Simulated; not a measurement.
MgTi₃C₂O₂ (P6_3/mmc), relaxed with r²SCAN+D4 (plane waves, PAW): a = b = 3.0223 Å, c = 20.1911 Å, α = β = 90.00°, γ = 120.00°.

* **ΔH_f (eV/atom)**: -1.92

### Question
The same phase is relaxed and computed with PBE+D3(BJ) in the same code. What are the cell and these values now?

### Answer
a = b = 3.013 Å, c = 20.130 Å, α = β = 90.00°, γ = 120.00°.

ΔH_f (eV/atom): -1.77

Constructed cells (a structure type filled with these elements, in neither database checked): MgTi3C2O2, P6_3/mmc (Pearson symbol hP16). All cells were relaxed under the symmetry of their starts (and spin orders); stability against distortions was not tested throughout. Rows with no word on spin ran without spin polarisation.

Potentials: the later of the program's two PAW sets.

The program is a plane-wave DFT code.

Formation energies count from the lowest solids of the elements computed at the same level, not from gases.
